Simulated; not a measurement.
The relaxed structure here is a generated cell of Pb: the first start was made by a random draw of sites in a space group, and the end was not matched to a known phase here, so it may be hypothetical. Known forms of Pb include space group No. 225.

The end point of a relaxation of Pb. Level of theory: r2SCAN (plane waves to 500 eV, PAW, scalar-relativistic).

```xyz
2
Lattice="5.3764 0.0000 0.0000 -2.6882 4.6561 0.0000 0.0000 0.0000 3.2010" Properties=species:S:1:pos:R:3 pbc="T T T"
Pb     0.0000     3.1041     1.6005
Pb     2.6882     1.5520     1.6005
```

Question: Determine the symmetry and give the standard cell with its independent sites.

Answer: Space group P6/mmm (No. 191); a = 5.3764 Å, b = 5.3764 Å, c = 3.2010 Å, α = 90.00°, β = 90.00°, γ = 120.00°

```tsv
atom	site	symmetry	x	y	z
Pb	2d	-6m2	0.3333	0.6667	0.5000
```

Question: Give the shortest distances between elements (the closest pairs, up to four, under 3.6 Å).

Answer: Pb–Pb 3.10 Å.

- Volume per atom: 40.07 Å³
- Band gap: no gap (metallic)
- Density of states at the Fermi level: about 0.48 states/eV/atom (0.05 eV Fermi–Dirac broadening, 10×10×15 k-mesh)

No spin polarisation in the result.

The run could not lose the symmetry of its start, so the end can be a saddle point.
